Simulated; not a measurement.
The relaxed structure here is a generated cell of FeNi: the first start was made by a random draw of sites in a space group, and the end was not matched to a known phase here, so it may be hypothetical.

A relaxed cell of FeNi (I4₁/amd (No. 141)), relaxed on a k-mesh at least as fine as the one used below. Level of theory: PBEsol (plane waves to 420 eV, PAW, scalar-relativistic). Γ-centred k-mesh 8×8×8 on the run's cell (coarser than for final values), Fermi–Dirac smearing 0.05 eV.

```
FeNi
1.0
   -2.86099     2.86099     2.66111
    2.86099    -2.86099     2.66111
    2.86099     2.86099    -2.66111
Fe Ni
4 4
Direct
  0.37500   0.62500   0.75000
  0.87500   0.62500   0.25000
  0.37500   0.12500   0.75000
  0.37500   0.62500   0.25000
  0.37500   0.12500   0.25000
  0.87500   0.12500   0.75000
  0.87500   0.12500   0.25000
  0.87500   0.62500   0.75000
```
Spin-polarised start, with parallel moments on Fe.

The atoms are displaced by (Å):

```json
[
 {"atom": "Fe1", "ux": "-0.100", "uy": "0.007", "uz": "0.089"},
 {"atom": "Fe2", "ux": "0.025", "uy": "0.002", "uz": "0.079"},
 {"atom": "Fe3", "ux": "0.078", "uy": "0.018", "uz": "-0.104"},
 {"atom": "Fe4", "ux": "-0.118", "uy": "-0.025", "uz": "0.006"},
 {"atom": "Ni5", "ux": "-0.024", "uy": "0.020", "uz": "0.021"},
 {"atom": "Ni6", "ux": "-0.178", "uy": "0.041", "uz": "0.008"},
 {"atom": "Ni7", "ux": "0.067", "uy": "0.040", "uz": "-0.090"},
 {"atom": "Ni8", "ux": "-0.036", "uy": "0.114", "uz": "0.070"}
]
```

Task: What forces (eV/Å) and pressure result?

Result: 
| atom | Fx | Fy | Fz |
|---|---|---|---|
| Fe1 | -0.12 | 0.23 | 0.02 |
| Fe2 | -0.76 | 0.23 | -0.49 |
| Fe3 | -1.27 | 0.76 | 1.77 |
| Fe4 | 0.60 | -0.27 | -0.18 |
| Ni5 | 1.12 | 0.55 | -0.41 |
| Ni6 | 1.94 | -0.47 | -1.22 |
| Ni7 | -0.74 | -0.99 | 1.48 |
| Ni8 | -0.77 | -0.04 | -0.98 |

Pressure +3.1 GPa.

Task: Estimate the energy cost of the displacement in the harmonic approximation and compare with the calculation.

Result: For a harmonic well ΔE = −½ Σ F·u = 0.521 eV a cell, or 65 meV/atom. The calculated energy relative to the undisplaced cell is +0.06 eV/atom, so the harmonic estimate holds well.

The undisplaced cell is probably no minimum: from this displacement the run went on to Fdd2 (No. 43), 0.03 eV/atom below it.

Spin state reached: ferromagnetic (net 1.61 μB/atom), from parallel starting moments; other spin orders were not run from this start.
